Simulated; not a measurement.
**InTe: strain and displacement**

```xyz
2
Lattice="3.6100 0.0000 0.0000 0.0000 3.6100 0.0000 0.0000 0.0000 3.6100" Properties=species:S:1:pos:R:3 pbc="T T T"
In    0.0000    0.0000    0.0000
Te    1.8050    1.8050    1.8050
```

Atoms are numbered in the order listed.

The conventional cell has a = 3.610 Å, b = 3.610 Å, c = 3.610 Å, α = 90.00°, β = 90.00°, γ = 90.00°. In (atom 1) is surrounded by 8 Te at 3.13 Å. Te (atom 2) is surrounded by 8 In at 3.13 Å.

The cell comes from COD entry 1537671, which wasn't checked; take it as a given geometry.

No spin–orbit coupling, which matters for the heavy atoms here.

Method: DFT, LDA, all-electron PAW with datasets made for the crystal, scalar-relativistic.

The runs use a Γ-centred 10×10×10 k mesh, Fermi–Dirac smearing of 0.05 eV, cutoff 260 eV (chosen by the program for this cell), no spin polarisation.

The unchanged cell is at 8.22 GPa.

In a metal, stresses and small energies carry noise from the k mesh.

x, y and z are the Cartesian axes of the cell as listed; fractional coordinates follow a strain, and an engineering shear is twice the off-diagonal strain component.

With equal xy, yz and zx engineering shear strains of -2 %: energy change under 1 meV/atom; stress change (xx, yy, zz, yz, xz, xy) 0.05, 0.05, 0.05, -0.05, -0.05, -0.05 GPa, compression positive.

(1) With this change (equal xy, yz and zx engineering shear strains of -1 %), what becomes of the energy and stress?

(2) With this change (equal xy, yz and zx engineering shear strains of +1 %), what becomes of the energy and stress?

(3) With this change (equal xy, yz and zx engineering shear strains of +2 %), what becomes of the energy and stress?

## Answers

(1) Energy change under 1 meV/atom; stress change (xx, yy, zz, yz, xz, xy) 0.01, 0.01, 0.01, -0.01, -0.01, -0.01 GPa, compression positive.

(2) Energy change under 1 meV/atom; stress change (xx, yy, zz, yz, xz, xy) 0.02, 0.02, 0.02, -0.03, -0.03, -0.03 GPa, compression positive.

(3) Energy change under 1 meV/atom; stress change (xx, yy, zz, yz, xz, xy) 0.05, 0.05, 0.05, 0.06, 0.06, 0.06 GPa, compression positive.

Run times: 5 timed runs behind this (inputs of 2 atoms) took 11 to 12 s of wall time each (median 11 s), on one thread of Arm Neoverse V2 or Intel Xeon Platinum 8488C (Sapphire Rapids). Launch command: `dft run input.yaml --threads 1 --pin off --max-ram 3072MiB --backend cpu --events-out ev --progress --plain --runs-dir out`. The hosts were shared, and the program was a development build.
